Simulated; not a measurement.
## HfSO: computed property card

HfSO:
```cif
data_Hf4O4S4
_chemical_formula_sum 'Hf4 S4 O4'
_space_group_name_H-M_alt 'P213'
_space_group_IT_number 198
_space_group_name_Hall 'P 2ac 2ab 3'
_cell_length_a 5.68103
_cell_length_b 5.68103
_cell_length_c 5.68103
_cell_angle_alpha 90.000
_cell_angle_beta 90.000
_cell_angle_gamma 90.000
loop_
_atom_site_label
_atom_site_type_symbol
_atom_site_symmetry_multiplicity
_atom_site_Wyckoff_symbol
_atom_site_fract_x
_atom_site_fract_y
_atom_site_fract_z
_atom_site_occupancy
Hf1 Hf 4 a 0.32006 0.32006 0.32006 1
S1 S 4 a 0.58120 0.58120 0.58120 1
O1 O 4 a 0.90480 0.90480 0.90480 1
```

Space group P2_13 (No. 198); conventional cell a = b = c = 5.6810 Å, α = β = γ = 90.00°.

Method: DFT-r²SCAN with PAW potentials. The cell and atoms are relaxed at this level. Other levels are named where they apply.

Cell and energy:

- Volume per atom = 15.28 Å³
- Density = 8.21 g/cm³
- Formation energy from the elements (no fitted shifts) = -2.79 eV/atom

Electronic structure:

- Band gap = 3.29 eV (indirect)
- Valence-band maximum = at Γ
- Conduction-band minimum = on the Γ–R line, 80 % of the way from Γ (8 equivalent valleys)
- Smallest direct gap on the standard path = 4.00 eV
- Electron effective mass = 0.88, 0.97, 0.97 mₑ (principal values)
- HSE06 gap on the r²SCAN cell = 4.01 eV
- Gap with spin–orbit coupling = 3.18 eV

Mechanics:

* **Bulk modulus (Birch–Murnaghan fit)**: 151 GPa
* **Pressure derivative B′**: 4.5

Charges:

* **Bader charges**: Hf +2.52, S -1.20, O -1.33 e

The workflow started from a Materials Project entry (that database holds measured and hypothetical structures alike); the Crystallography Open Database copy checked does not list it. Whether it is the stable phase at ambient conditions was not checked. Symmetry was held in the r²SCAN relaxation; its stability against distortions is not shown here. No spin polarisation was allowed. The references are the lowest solids computed at this level, not always the standard phases (solids in place of the gases). Scalar-relativistic: spin–orbit coupling is off unless named, which matters more the heavier the elements.

Potentials: the earlier of the program's two PAW sets. The files were generated under PBE; for other functionals the program regenerates the frozen cores, and for LDA and PBEsol the local potential too.
